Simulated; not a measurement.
NbAs:
```
NbAs
1.0
   -1.73670     1.73670     5.87521
    1.73670    -1.73670     5.87521
    1.73670     1.73670    -5.87521
Nb As
2 2
Direct
  0.99939   0.99939   0.00000
  0.74939   0.24939   0.50000
  0.41761   0.41761   0.00000
  0.16761   0.66761   0.50000
```

Relaxed with PBE.

Task: Decompose the optical modes at the zone centre into irreducible representations, and say which are infrared and Raman allowed.

Result: Point group 4mm: Γ_opt = A1 + 2B1 + 3E. Infrared: A1, E. Raman: A1, B1, E.

Task: Assign frequencies (DFPT, PBE in a plane-wave PAW code).

Result: E 145, B1 221, B1 241, E 244, A1 259, E 262 cm⁻¹.

Subscripts of B labels follow the axes of the standard setting.

Space group I4_1md. The PBE relaxation kept the symmetry of its start; of distortions, only those at the zone centre were tested. No spin polarisation was allowed. A small band overlap can be real or an error of a semilocal functional. As this level gives no gap, phonon frequencies hold no LO–TO term and depend on the k-mesh and smearing (Fermi–Dirac, 0.1 eV here).

Potentials: the later of the program's two PAW sets.
